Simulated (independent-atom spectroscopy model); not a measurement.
## Cs₂AgBiBr₆: electron backscattering and penetration

Material: Cs₂AgBiBr₆, density 4.979 g/cm³ (from a cell in the Crystallography Open Database). Simulated by single-scattering Monte Carlo in a thick homogeneous target (6000 tracks per energy, so values carry statistical noise): Dirac partial-wave elastic cross sections of free atoms and continuous slowing down by the Joy-Luo formula, without straggling or secondary electrons. Tracks are followed down to 3 % of the beam energy or 100 eV, whichever is larger.

Input settings:

```yaml
task: "sem"
elements: ["Cs", "Ag", "Bi", "Br"]
counts: [2, 1, 1, 6]
density: 4.979   # g/cm^3
beam_energy: [2, 7, 15]   # keV
tilt: 30   # deg
```

Beam tilt 30° from the normal.

```
beam (keV)  backscatter coefficient  mean exit energy / beam energy  depth holding 99 % of tracks (nm)  median deposition depth (nm)  radius holding 90 % of exits (nm)
         2                     0.40                            0.72                                 62                            17                                 31
         7                     0.42                            0.75                                360                           100                                190
        15                     0.45                            0.75                               1200                           330                                660
```

Run: 0.82 s of CPU time on 1 thread of Intel(R) Xeon(R) Processor @ 2.60GHz (shared host), peak memory 0.87 GiB.
